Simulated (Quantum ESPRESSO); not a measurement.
## Ca$_{3}$(PO$_{4}$)$_{2}$: field gradients at the nuclei

```xyz
13
Lattice="2.6137 1.5090 6.2007 -2.6137 1.5090 6.2007 0.0000 -3.0180 6.2007" Properties=species:S:1:pos:R:3 pbc="T T T"
Ca     0.0000     0.0000     0.0000
Ca     0.0000     0.0000     3.7784
Ca     0.0000     0.0000    14.8236
P      0.0000     0.0000     7.5342
P      0.0000     0.0000    11.0678
O      0.0000     1.4494    10.5488
O      0.0000    -1.4494     8.0532
O     -1.2552    -0.7247    10.5488
O      1.2552     0.7247     8.0532
O      1.2552    -0.7247    10.5488
O     -1.2552     0.7247     8.0532
O      0.0000     0.0000     6.0166
O      0.0000     0.0000    12.5855
```
The cell comes from the Materials Project (a computed structure). It is Ca3(PO4)2 in R-3m; whether this form has been observed was not checked. Stability against distortions was not tested. Forces on the atoms reach 1.00 eV/Å at this level.

Principal values are ordered |Vxx| ≤ |Vyy| ≤ |Vzz|, η = (Vxx − Vyy)/Vzz, and C_Q = eQVzz/h is given by its size. Cores are frozen. Against all-electron runs on small test molecules, this scheme's |Vzz| missed by −2 to +6 % on O. Ca, P had no test against all-electron runs.

Quadrupole moments taken as inputs (sizes, barn, from the tables of PySCF and pymatgen): ⁴³Ca 0.0408, ¹⁷O 0.0256.

What do the calculations give at each independent site (field gradients by a PBE PAW density (pw.x of a modified build of Quantum ESPRESSO, JTH datasets) with the all-electron reconstruction of Petrilli and co-workers, 22.5 Ha, k-mesh 5×5×5 through Γ)?


```csv
site,site symmetry,Vzz (10²¹ V/m²),η_Q,∣C_Q∣ (MHz)
Ca1 (atom 1),-3m,-4.92,0.00,4.86 (⁴³Ca)
"Ca2 (atoms 2, 3)",3m,-4.01,0.00,3.96 (⁴³Ca)
"P (atoms 4, 5)",3m,-0.95,0.00,–
"O1 (atoms 6, 7, 8, 9, 10, 11)",m,7.44,0.33,4.61 (¹⁷O)
"O2 (atoms 12, 13)",3m,7.73,0.00,4.79 (¹⁷O)
```
